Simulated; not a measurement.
CdSiP$_{2}$:
```xyz
8
Lattice="-2.8472 2.8472 5.2407 2.8472 -2.8472 5.2407 2.8472 2.8472 -5.2407" Properties=species:S:1:pos:R:3 pbc="T T T"
Cd     0.0000     2.8472     2.6204
Cd     0.0000     0.0000     0.0000
Si     2.8472     0.0000     2.6204
Si     0.0000     0.0000     5.2407
P      1.4236     1.6865    -1.3102
P      1.4236     1.1607     3.9306
P      4.0078     1.4236     1.3102
P     -1.1607     1.4236     6.5509
```

Tensor components refer to the Cartesian frame of this cell.

### Question
Give the proper piezoelectric stress tensor with relaxed ions from DFT-r²SCAN with PAW potentials.

### Answer
In C/m², rows x, y, z, Voigt columns; mesh uncertainty up to 0.01.
```
 0.00   0.00   0.00  -0.19   0.00   0.00
 0.00   0.00   0.00   0.00  -0.19   0.00
 0.00   0.00   0.00   0.00   0.00   0.02
```

The elastic tensor of the same run (GPa):

```json
[
 {"": "1", "1": "127", "2": "58.7", "3": "66.8", "4": "0.0", "5": "0.0", "6": "0.0"},
 {"": "2", "1": "58.7", "2": "127", "3": "66.8", "4": "0.0", "5": "0.0", "6": "0.0"},
 {"": "3", "1": "66.8", "2": "66.8", "3": "110", "4": "0.0", "5": "0.0", "6": "0.0"},
 {"": "4", "1": "0.0", "2": "0.0", "3": "0.0", "4": "57.9", "5": "0.0", "6": "0.0"},
 {"": "5", "1": "0.0", "2": "0.0", "3": "0.0", "4": "0.0", "5": "57.9", "6": "0.0"},
 {"": "6", "1": "0.0", "2": "0.0", "3": "0.0", "4": "0.0", "5": "0.0", "6": "54.2"}
]
```

### Question
Convert to strain constants d = e·S.

### Answer
In pC/N:
```
 0.0   0.0   0.0  -3.2   0.0   0.0
 0.0   0.0   0.0   0.0  -3.2   0.0
 0.0   0.0   0.0   0.0   0.0   0.4
```

Space group I-42d (chalcopyrite). Symmetry was held in the r²SCAN relaxation. Signs of piezoelectric constants follow the polarity of the cell as given.

Potentials: the later of the program's two PAW sets.
